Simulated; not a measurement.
AlGaAs$_{2}$:
Space group P-4m2 (No. 115); a = 4.0108 Å, b = 4.0108 Å, c = 5.6596 Å, α = 90.00°, β = 90.00°, γ = 90.00°

```json
[
 {"atom": "Ga", "site": "1a", "symmetry": "-4m2", "x": "0.0000", "y": "0.0000", "z": "0.0000"},
 {"atom": "As", "site": "2g", "symmetry": "2mm.", "x": "0.5000", "y": "0.0000", "z": "0.2502"},
 {"atom": "Al", "site": "1c", "symmetry": "-4m2", "x": "0.5000", "y": "0.5000", "z": "0.5000"}
]
```

Relaxed at zero pressure with PBEsol (plane waves, PAW).

Problem. The volume is lowered by 9 % and shape and atoms relax at that volume. What pressure results, and how do the axes share the change?

Solution. 8.2 GPa; a -3.1 %, b -3.1 %, c -3.1 %; the energy rises by 48 meV/atom.

Problem. The gap sampled on the k-mesh is 1.01 eV before. And after?

Solution. 1.22 eV.

Problem. Give the new structure.

Solution. 
Space group P-4m2 (No. 115); a = b = 3.8874 Å, c = 5.4822 Å, α = β = γ = 90.00°

```
atom  site  symmetry       x       y       z
----  ----  --------  ------  ------  ------
Ga      1a      -4m2  0.0000  0.0000  0.0000
As      2g      2mm.  0.5000  0.0000  0.2501
Al      1c      -4m2  0.5000  0.5000  0.5000
```

The phase is kept; no other phase was compared at this pressure.

The start of the workflow was typed in or built on a structure type; neither database checked (COD, Materials Project) lists it. Whether it is the stable phase at ambient conditions was not checked. The cell was relaxed with PBEsol under the symmetry of its start; whether a distortion lowers the energy is not shown. Spin–orbit coupling is left out wherever it is not named.

Potentials: the earlier of the program's two PAW sets. The files were generated under PBE; for other functionals the program regenerates the frozen cores, and for LDA and PBEsol the local potential too.
